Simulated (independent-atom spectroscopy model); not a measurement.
X-ray reflectivity of W / GaAs

Model calculation of the specular X-ray reflectivity by Parratt recursion with Névot-Croce roughness and Henke factors; no beam divergence or background; θ is the grazing angle of incidence, not 2θ. Photon energy 17479.3 eV; layers from the top.

```
layer  density (g/cm³)  thickness (nm)  roughness of its top (nm)
    W            17.46            2.83                       0.48
 GaAs             5.32       substrate                       0.44
```

(θ (°), log₁₀ R): (0.100, -0.05), (0.150, -0.19), (0.200, -0.52), (0.250, -0.77), (0.300, -1.01), (0.350, -1.26), (0.400, -1.52), (0.450, -1.79), (0.500, -2.09), (0.550, -2.42), (0.600, -2.81), (0.650, -3.27), (0.700, -3.88), (0.750, -4.63), (0.800, -4.56), (0.850, -4.23), (0.900, -4.09), (0.950, -4.07), (1.000, -4.12), (1.050, -4.22), (1.100, -4.37), (1.150, -4.56), (1.200, -4.80), (1.250, -5.10), (1.300, -5.46), (1.350, -5.93), (1.400, -6.61), (1.450, -8.25), (1.500, -7.33), (1.550, -6.85), (1.600, -6.69), (1.650, -6.67), (1.700, -6.74), (1.750, -6.86), (1.800, -7.03), (1.850, -7.24), (1.900, -7.51), (1.950, -7.82), (2.000, -8.19), (2.050, -8.65)

The reflectivity stays below one half from 0.2° on. Away from its ends the grid shows 2 minima deeper than 0.02 in log₁₀ R, and log₁₀ R is -8.6 at 2.05°.
